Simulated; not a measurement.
Input:

Input:
```yaml
crystal:
  lattice:
    - [0.0, 4.7534349651, 4.7534349651]
    - [4.7534349651, 0.0, 4.7534349651]
    - [4.7534349651, 4.7534349651, 0.0]
  atoms:
    - { symbol: V, position: [0.8119133535, 0.3960288822, 0.3960288822] }
    - { symbol: V, position: [0.3960288822, 0.3960288822, 0.3960288822] }
    - { symbol: V, position: [0.3960288822, 0.8119133535, 0.3960288822] }
    - { symbol: V, position: [0.3960288822, 0.3960288822, 0.8119133535] }
    - { symbol: Ga, position: [0.0, 0.0, 0.0] }
    - { symbol: S, position: [0.5871319122, 0.1376226959, 0.1376226959] }
    - { symbol: S, position: [0.1376226959, 0.1376226959, 0.1376226959] }
    - { symbol: S, position: [0.1376226959, 0.5871319122, 0.1376226959] }
    - { symbol: S, position: [0.1376226959, 0.1376226959, 0.5871319122] }
    - { symbol: S, position: [0.108427228, 0.6305242573, 0.6305242573] }
    - { symbol: S, position: [0.6305242573, 0.6305242573, 0.6305242573] }
    - { symbol: S, position: [0.6305242573, 0.108427228, 0.6305242573] }
    - { symbol: S, position: [0.6305242573, 0.6305242573, 0.108427228] }
kpoints:
  mp_grid: { grid: [8, 8, 8] }
basis: { xc_grid: 2 }
hamiltonian:
  xc: pbesol
  pseudopotentials: { kind: paw }
scf:
  occupations: { method: gaussian, width: 0.05 }
relax:
  f_tol: 0.002
  max_steps: 60
  cell: { stress_tol: 0.015 }
output: { eigenvalues: true }
```

Output (shortened):

```
Pseudopotential: V, paw, valence charge 13
Pseudopotential: Ga, paw, valence charge 13
Pseudopotential: S, paw, valence charge 6
Functional definition: PBEsol
Crystal: 13 atoms, lattice volume = 214.809 Å³
Basis set: ecut = 420 eV, 4279 PW (Γ), exchange–correlation on 90×90×90 points (8 copies of the dense FFT grid, shifted against one another)
Bands: 70, of which v1, the nominal top of the filled ones, is band 57 counted from 1 (56 counted from 0)
Symmetry: 24 space group operations
Space group: F-43m (ITA 216), of the structure as read, at distance tolerance 6.0e-5 Å
k-points: 29 of 512 (time reversal used)
SCF 1 converged in 9 iterations: F = -22376.548463 eV  dr2 = 1.00e-8
relax step   1: F+E_penalty+E_count = -22376.54846349 eV  Δ(F+E_penalty+E_count) = +0.000e0 eV  max|allowed force component| = 1.636e-2 eV/Å  Δτ_max = 0.0000 Å  P = -0.021 GPa  Ω = 214.809 Å³  (9 SCF iters, dr2 threshold 1.00e-7 eV, accepted)
Crystal: 13 atoms, lattice volume = 214.771 Å³
SCF 2 converged in 6 iterations: F = -22376.548535 eV  dr2 = 6.25e-9
relax step   2: F+E_penalty+E_count = -22376.54853549 eV  Δ(F+E_penalty+E_count) = -7.200e-5 eV  max|allowed force component| = 3.927e-3 eV/Å  Δτ_max = 0.0012 Å  P = -0.001 GPa  Ω = 214.771 Å³  energy of the carried Pulay correction = +6.681e-6 eV  (6 SCF …
Crystal: 13 atoms, lattice volume = 214.833 Å³
SCF 3 converged in 6 iterations: F = -22376.548533 eV  dr2 = 8.77e-10
relax step   3: F+E_penalty+E_count = -22376.54853261 eV  Δ(F+E_penalty+E_count) = +2.873e-6 eV  max|allowed force component| = 6.642e-4 eV/Å  Δτ_max = 0.0006 Å  P = -0.007 GPa  Ω = 214.833 Å³  energy of the carried Pulay correction = -4.165e-6 eV  (6 SCF …
Crystal: 13 atoms, lattice volume = 214.833 Å³
SCF 4 converged in 10 iterations: F = -22376.548541 eV  dr2 = 2.91e-15
relax step   4: F+E_penalty+E_count = -22376.54854072 eV  Δ(F+E_penalty+E_count) = -8.101e-6 eV  max|allowed force component| = 6.628e-4 eV/Å  Δτ_max = 0.0000 Å  P = -0.007 GPa  Ω = 214.833 Å³  stress off target by 7.39e-3 GPa  SCF on the basis re-selected at …
SCF converged after 10 iterations
Stability not checked: this state was not tested for a lower state beside it, because too few of the mixer's solves of this state at the end of the SCF gave a …
Free energy (F): -22376.548541 eV
Harris-Foulkes:  -22376.548541 eV  (|F-HF|=0.00e0)
Internal energy: -22376.538217 eV  (E = F + TS)
E sigma→0 (E₀):  -22376.543379 eV
Entropy (-TS):   -0.010324 eV (-0.794 meV/atom)
Fermi energy:    9.916686 eV
--- Per-component energies (eV) ---
  E_band       = -856.191427
  E_kinetic    = 2325.603857
  E_local      = -9135.065488  (includes V_loc(G=0)·N_el)
  E_nonlocal   = 475.907318
  E_hartree    = 4070.473750
  E_xc         = -1360.829632
  E_vxc        = -1423.857946  (∫ρ·V_xc dr)
  E_paw        = -10968.147703  (= ΣΔE_a)
  E_vpaw       = -1239.727606  (= ΣTr[D̂ρ^β])
  E_aug_tail   = 0.000940  (compensation charges beyond the density's cutoff)
  E_ewald      = -7786.438547
  E_core_change = 1.957289  (= ΣΔE_core)
  E_smearing   = -0.010324  (= −TS)
  E_closure    = 0.000000  (closes the sum)
  Σ components = -22376.548541   (vs F -22376.548541, Δ=0.00e0)
--- Forces (eV/Å), atoms counted from 1 ---
  atom   1  V     -0.00042930     0.00042930     0.00042930
  atom   2  V     -0.00042930    -0.00042930    -0.00042930
  atom   3  V      0.00042930    -0.00042930     0.00042930
  atom   4  V      0.00042930     0.00042930    -0.00042930
  atom   5  Ga     0.00000000     0.00000000     0.00000000
  atom   6  S      0.00050730    -0.00050730    -0.00050730
  atom   7  S      0.00050730     0.00050730     0.00050730
  atom   8  S     -0.00050730     0.00050730    -0.00050730
  atom   9  S     -0.00050730    -0.00050730     0.00050730
  atom  10  S      0.00066281    -0.00066281    -0.00066281
  atom  11  S      0.00066281     0.00066281     0.00066281
  atom  12  S     -0.00066281     0.00066281    -0.00066281
  atom  13  S     -0.00066281    -0.00066281     0.00066281
  max |Σ_I F_I| component: 6.56e-17 eV/Å
--- Stress (GPa, compression-positive) ---
       -0.007388       0.000000       0.000000
        0.000000      -0.007388       0.000000
        0.000000       0.000000      -0.007388
  P = ⅓ Tr σ = -0.0074 GPa (-0.074 kbar)
--- Band table (eV; the first three rows and the last of 29) ---
  k-point 0: bands = ["-54.3500", "-54.3094", "-54.3094", "-54.3094", "-28.5912", "-28.3971", "-28.3971", "-28.3971", "-28.2904", "-28.2904", "-28.2355", "-28.2355", "-28.2355", "-28.1927", "-28.1927", "-28.1927", "-5.3600", "-5.3600", "-5.3600", "-5.1447", …
  k-point 1: bands = ["-54.3500", "-54.3095", "-54.3094", "-54.3094", "-28.5903", "-28.3971", "-28.3967", "-28.3967", "-28.2903", "-28.2903", "-28.2364", "-28.2356", "-28.2356", "-28.1930", "-28.1930", "-28.1927", "-5.3717", "-5.3598", "-5.3598", "-5.1447", …
  k-point 2: bands = ["-54.3499", "-54.3096", "-54.3094", "-54.3094", "-28.5882", "-28.3973", "-28.3959", "-28.3959", "-28.2900", "-28.2900", "-28.2386", "-28.2359", "-28.2359", "-28.1939", "-28.1939", "-28.1927", "-5.3911", "-5.3594", "-5.3594", "-5.1448", …
  k-point 28: bands = ["-54.3496", "-54.3098", "-54.3094", "-54.3094", "-28.5828", "-28.3993", "-28.3934", "-28.3926", "-28.2901", "-28.2886", "-28.2399", "-28.2392", "-28.2378", "-28.1954", "-28.1948", "-28.1946", "-5.4129", "-5.3589", "-5.3577", "-5.1460", …
--- Relaxed structure (3 steps of the walk, 3 accepted, 1 SCFs on fresh bases) ---
  F+E_penalty+E_count = -22376.54854072 eV   max|allowed force component| = 6.628e-4 eV/Å   (the final SCF, on the basis selected at the relaxed cell)
  cell:  # Å, volume = 214.8328 Å³
    - [0.0, 4.753610084983651, 4.753610084983651]
    - [4.753610084983651, 0.0, 4.753610084983651]
    - [4.753610084983651, 4.753610084983651, 0.0]
  atoms:
    - { symbol: V, position: [0.8116933507655401, 0.3961022164114868, 0.3961022164114868] }
    - { symbol: V, position: [0.3961022164114868, 0.3961022164114868, 0.3961022164114868] }
    - { symbol: V, position: [0.3961022164114868, 0.8116933507655401, 0.3961022164114868] }
    - { symbol: V, position: [0.3961022164114868, 0.3961022164114868, 0.8116933507655401] }
    - { symbol: Ga, position: [-2.054366034198389e-17, -2.054190581777715e-17, -2.0553310225120954e-17] }
    - { symbol: S, position: [0.5872186834736253, 0.1375937721754583, 0.13759377217545832] }
    - { symbol: S, position: [0.1375937721754583, 0.1375937721754583, 0.1375937721754583] }
    - { symbol: S, position: [0.1375937721754583, 0.5872186834736253, 0.13759377217545832] }
    - { symbol: S, position: [0.1375937721754583, 0.1375937721754583, 0.5872186834736253] }
    - { symbol: S, position: [0.10845286826061395, 0.6305157105797955, 0.6305157105797955] }
    - { symbol: S, position: [0.6305157105797955, 0.6305157105797955, 0.6305157105797955] }
    - { symbol: S, position: [0.6305157105797955, 0.10845286826061395, 0.6305157105797955] }
    - { symbol: S, position: [0.6305157105797955, 0.6305157105797955, 0.10845286826061395] }
```

Cost: around 90 core-seconds (rough) on shared cores.

The first step of the workflow began from a Materials Project structure, measured or hypothetical; the Crystallography Open Database files this formula in space group No. 216, but the cells were not matched. Its standing as an ambient phase is unchecked. The PBEsol relaxation kept the symmetry of its start; its stability against distortions is not shown here. The run is not spin-polarised, though GaV₄S₈ is magnetic, with an unpaired electron on each V₄ cluster: the energy, cell and bands are those of a non-magnetic state, not of the ground state. Scalar-relativistic: spin–orbit coupling is off unless named, which matters more the heavier the elements.

Potentials: the later of the program's two PAW sets.

The program is a plane-wave DFT code.
